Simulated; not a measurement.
# Structures of CoC$_{2}$: which is lowest?

Plane-wave DFT with scalar-relativistic PAW potentials, cutoff 420 eV, Γ-centred meshes chosen by cell and gap, Gaussian smearing with energies taken to zero width. Every cell was relaxed (cell and atoms) in a run of its own, within the symmetry of its start. Functional: PBEsol.

Relaxed structures (starts from databases or built by putting these elements on another compound's sites):
A. I4/mmm, 3 atoms in the computed cell, a = 3.079 Å, c = 5.088 Å; sites (symmetry × multiplicity) Co 4/mmm × 2, C 4mm × 4; start: built
B. Fm-3m, 3 atoms in the computed cell, a = 4.531 Å; sites (symmetry × multiplicity) Co m-3m × 4, C -43m × 8; start: built

Problem. Rank them by energy. Could pressure change the order?

Solution.
| structure | group | E − E(lowest) (meV/atom) | V (Å³/atom) | gap on mesh (eV) |
| --- | --- | --- | --- | --- |
| A | I4/mmm | 0.0 | 8.04 | 0.00 |
| B | Fm-3m | 473 | 7.75 | 0.00 |

A is lowest, 473 meV/atom under B. B is denser by 0.29 Å³/atom, so pressure favours it: ΔE/ΔV, with ΔE in eV and 1 eV/Å³ = 160.2 GPa, gives about 262 GPa for equal enthalpy if both cells were rigid; at such pressures compression changes ΔV much, so this is a scale only. Other structures may lie lower than all of these, and vibrations aren't counted.

Cost: of two timed runs behind this (PBEsol cell relaxation; inputs of 3 atoms), the shorter took 19 s of wall time and the longer 3.4 min, on one thread of Intel Xeon Platinum 8259CL (Skylake/Cascade Lake) or Intel Xeon Platinum 8488C (Sapphire Rapids). The hosts were shared, and the program was a development build.
